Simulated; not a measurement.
AcOsSi₃ (space group I4mm, from a cell of LaSi3Os)

Computed with an electronic-structure code (plane waves, PAW, 600 eV cutoff): PBE, scalar-relativistic, no spin polarisation, 10×10×10 k-mesh, Gaussian smearing of 0.05 eV; PAW files: the program's generated set soft_2.

```xyz
5
Lattice="-2.1883 2.1883 5.0410 2.1883 -2.1883 5.0410 2.1883 2.1883 -5.0410" Properties=species:S:1:pos:R:3 pbc="T T T"
Ac    0.0000    0.0000   10.0989
Os    0.0000    0.0000    6.6081
Si    0.0000    0.0000    4.2057
Si    2.1883    0.0000    2.6201
Si    0.0000    2.1883    2.6201
```

The cell came from substitution into a structure type; whether the compound takes it is for experiment to say.

The geometry was relaxed with PBE and stays fixed; the gap of the first row includes a band path, the others are on their meshes. A negative pressure means that the level wants a smaller cell.

| level | k-mesh | gap (eV) | P (GPa) | f electrons (Löwdin) | rough cost (core-min) |
| --- | --- | --- | --- | --- | --- |
| PBE | 10×10×10 | metal | 0.0 | 0.60 | – |
| LDA | 10×10×10 | metal | -5.8 | 0.60 | 2.5 |

And under PBEsol (10×10×10): gap, pressure?

Gap zero (metallic), pressure -3.7 GPa; cost about 2.8 core-minutes.

**Why the levels differ.**

To first order a pressure P at this geometry moves the equilibrium volume by ΔV/V ≈ P/B0, with B0 = 113 GPa from PBE's equation of state: PBEsol −3.71/112.5 = −3.3 %, about 18.7 Å³/atom; LDA −5.78/112.5 = −5.1 %, about 18.3 Å³/atom (from 19.31). These are estimates, not relaxations.

The pressures rise from LDA over PBEsol to PBE. The gradient terms favour an uneven density and so weaken the binding; PBEsol's are smaller than PBE's, and LDA has none.

No row holds spin–orbit coupling, which matters for elements this heavy.

The cell is a metal with an odd number of electrons, and spin polarisation wasn't tried.

Pressures are a third of the stress tensor's trace; costs are rough, on shared cores.
